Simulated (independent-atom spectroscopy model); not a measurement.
## TaNbW: ion backscattering

Material: TaNbW, density 14.627 g/cm³ (from a DFT-relaxed cell). Simulated ion backscattering from a thin film (Rutherford cross sections with L'Ecuyer screening, mean atomic weights, no energy loss or resonances); ideal resolution, and atoms about as light as the ion give no peak.

Conditions: 2 MeV ⁷Li ions, scattering angle 170°.

```
energy (keV)  assignment  relative intensity  kinematic factor  cross section (b/sr)
        1481          Nb                30.8            0.7406                  4.87
        1715          Ta                97.3            0.8573                  15.4
        1719           W               100.0            0.8594                  15.8
```

Q: How do the shares of the listed intensity compare with the atomic fractions?

A: W: 43.8 % of the intensity, 33.3 % of the atoms; Ta: 42.7 % of the intensity, 33.3 % of the atoms; Nb: 13.5 % of the intensity, 33.3 % of the atoms. The Rutherford cross section grows roughly as Z².
